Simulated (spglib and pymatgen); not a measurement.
# ZrFe2 in Fd-3m

Space group Fd-3m, origin choice 1 (No. 227); a = 7.095 Å, b = 7.095 Å, c = 7.095 Å, α = 90.00°, β = 90.00°, γ = 90.00°

```
atom  site  symmetry       x       y       z
----  ----  --------  ------  ------  ------
Zr      8b      -43m  0.5000  0.5000  0.5000
Fe     16c      .-3m  0.1250  0.1250  0.1250
```

Q: Expand the sites to the full conventional cell.

A: 24 atoms, in fractional coordinates:

```json
[
 {"atom": "Zr", "x": "0.0000", "y": "0.0000", "z": "0.5000"},
 {"atom": "Zr", "x": "0.0000", "y": "0.5000", "z": "0.0000"},
 {"atom": "Zr", "x": "0.2500", "y": "0.2500", "z": "0.7500"},
 {"atom": "Zr", "x": "0.2500", "y": "0.7500", "z": "0.2500"},
 {"atom": "Zr", "x": "0.5000", "y": "0.0000", "z": "0.0000"},
 {"atom": "Zr", "x": "0.5000", "y": "0.5000", "z": "0.5000"},
 {"atom": "Zr", "x": "0.7500", "y": "0.2500", "z": "0.2500"},
 {"atom": "Zr", "x": "0.7500", "y": "0.7500", "z": "0.7500"},
 {"atom": "Fe", "x": "0.1250", "y": "0.1250", "z": "0.1250"},
 {"atom": "Fe", "x": "0.1250", "y": "0.3750", "z": "0.3750"},
 {"atom": "Fe", "x": "0.1250", "y": "0.6250", "z": "0.6250"},
 {"atom": "Fe", "x": "0.1250", "y": "0.8750", "z": "0.8750"},
 {"atom": "Fe", "x": "0.3750", "y": "0.1250", "z": "0.3750"},
 {"atom": "Fe", "x": "0.3750", "y": "0.3750", "z": "0.1250"},
 {"atom": "Fe", "x": "0.3750", "y": "0.6250", "z": "0.8750"},
 {"atom": "Fe", "x": "0.3750", "y": "0.8750", "z": "0.6250"},
 {"atom": "Fe", "x": "0.6250", "y": "0.1250", "z": "0.6250"},
 {"atom": "Fe", "x": "0.6250", "y": "0.3750", "z": "0.8750"},
 {"atom": "Fe", "x": "0.6250", "y": "0.6250", "z": "0.1250"},
 {"atom": "Fe", "x": "0.6250", "y": "0.8750", "z": "0.3750"},
 {"atom": "Fe", "x": "0.8750", "y": "0.1250", "z": "0.8750"},
 {"atom": "Fe", "x": "0.8750", "y": "0.3750", "z": "0.6250"},
 {"atom": "Fe", "x": "0.8750", "y": "0.6250", "z": "0.3750"},
 {"atom": "Fe", "x": "0.8750", "y": "0.8750", "z": "0.1250"}
]
```

Structure: Materials Project mp-1718, relaxed with DFT. Worked out with spglib and pymatgen to 0.01 Å.
